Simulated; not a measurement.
## ScF₃ and its competing phases

Theory: DFT PBE, scalar-relativistic, plane waves, PAW. All cells share a 420 eV cutoff and Γ-centred k meshes spaced at most about 0.3 Å⁻¹ (2π included). No spin polarisation.

The zero of energy is the elements' standard structures at the same level (F₂ as a molecule); no fitted shifts are applied.

All energies are static (0 K, no zero-point motion).

The competitors are the elements and 1 reference phase of this chemical system (from databases or known types: ScF3), relaxed at the same level; other known phases may be missing.

The candidate was reached from: 6-connected net, bridging atoms on its edges, bridges bent.

```
Sc F
1.0
     5.20825    0.00000    0.00000
    -2.60412    4.51047    0.00000
     0.00000    0.00000    4.89209
Sc F
2 6
Cartesian
  0.0000 3.0070 3.6691
  2.6041 1.5035 1.2230
  -1.6216 2.8087 2.4460
  0.9825 1.7018 2.4460
  3.2432 0.0000 2.4460
  -0.9825 1.7018 0.0000
  1.6216 2.8087 0.0000
  1.9651 0.0000 0.0000
```

**Question.** Where does it stand against these competitors?

**Answer.** Not the lowest form: another structure of the same formula lies lower. Its formation energy is -3.930 eV/atom. The lowest competing phase at this composition is this:

```csv
phase,space group,source,share of atoms,ΔE_f (eV/atom)
ScF3,Pm-3m (No. 221),Materials Project,1.0000,-3.968
```

The candidate lies 38 meV/atom above this phase. The candidate matches no cell in the subsets of the Crystallography Open Database and the Materials Project at hand. Such a margin is small enough for a metastable phase. Checks: phonons real on a 2×2×2 q mesh, imaginary between its points (to 17i cm⁻¹, which can come from the interpolation).
